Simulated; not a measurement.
# Two inputs for PbF2 with an F vacancy

Cell: a supercell of PbF2 (fluorite type, Fm-3m) built from a Materials Project structure (computed, not necessarily an observed phase), with all atoms left at the host's positions.

```
Pb F
1.0
     0.00000    5.91590    5.91590
     5.91590    0.00000    5.91590
     5.91590    5.91590    0.00000
Pb F
8 15
Cartesian
  0.0000 0.0000 0.0000
  2.9579 2.9579 0.0000
  2.9579 0.0000 2.9579
  5.9159 2.9579 2.9579
  0.0000 2.9579 2.9579
  2.9579 5.9159 2.9579
  2.9579 2.9579 5.9159
  5.9159 5.9159 5.9159
  7.3949 7.3949 4.4369
  7.3949 4.4369 7.3949
  10.3528 7.3949 7.3949
  4.4369 7.3949 7.3949
  7.3949 10.3528 7.3949
  7.3949 7.3949 10.3528
  10.3528 10.3528 10.3528
  1.4790 1.4790 1.4790
  4.4369 4.4369 1.4790
  4.4369 1.4790 4.4369
  7.3949 4.4369 4.4369
  1.4790 4.4369 4.4369
  4.4369 7.3949 4.4369
  4.4369 4.4369 7.3949
  7.3949 7.3949 7.3949
```

Sites (sets of like atoms) are named by element and the number of their first atom in this list.

Reference run. All values are calculated (DFT, PBE, plane waves and PAW, scalar-relativistic, collinear spin, 420 eV cutoff, Γ-centred 3×3×3 k-points, Fermi–Dirac smearing 0.01 eV), not measured. Start moments as typed (μB): 0 0 0 0.5 0 0.5 0.5 0.5 0 0 0 0 0 0 0 0 0 0 0 0 0 0 0 by atom.

(1) The input is changed as follows: `kpoints.mp_grid.grid`: [3, 3, 3] → [1, 1, 1]; `scf.max_iter`: not typed → 60. What happens to V_zz (10²¹ V/m²) and η?

Answers

(1) 

```
site  atom  V_zz reference  η reference  V_zz changed  η changed
 Pb1     1           -1.82         0.00         -3.35       0.00
 Pb4     4           -21.4         0.00         -20.5       0.00
  F9     9            0.29         0.04         0.015       0.83
 F17    17           0.097         0.93         0.074       0.35
```

The largest change of V_zz along a kept axis is on Pb1, from -1.82 to -3.35. In per cent, |V_zz| changes by -4 on Pb (all sites that start above 2). On F9 the largest principal value lies along another axis in the second run, so the two V_zz can't be compared directly. Sites without a gradient aren't listed. The changed run opens a gap. The absolute magnetisation of the cell goes from 0.1 to 1.1 μB. SCF iterations: 14 and 15. New warnings: stability check not made. The changed input holds the Γ point alone as its k-mesh, so its numbers aren't properties of the crystal.

On the reference run: The defect repeats with the cell of 23 atoms, so it feels its images: sites between two images don't show the values beside a lone defect, and zeros or small values of η there can come from the images' arrangement. The defect cell has no gap above 0.1 eV on its mesh, so the values can hang on the smearing and the k-mesh. Spin–orbit coupling is left out, which by the program's warning shifts gradients at and beside heavy atoms such as Pb by some per cent, and by up to a factor of two. The run lost most of its start moments on Pb; a state with other moments may lie lower. The neighbours have not yet relaxed around the defect (largest force 0.15 eV/Å), so a real crystal will differ.

Timing: of two timed runs behind this (inputs of 23 atoms), the shorter needed 17 s of wall time and the longer 70 s, on one thread of Arm Neoverse V2. Launch command: `dft run input.yaml --threads 1 --pin off --max-ram 3072MiB --backend cpu --events-out ev --progress --plain --runs-dir out`. The machines were shared with other jobs. The program was a development build.
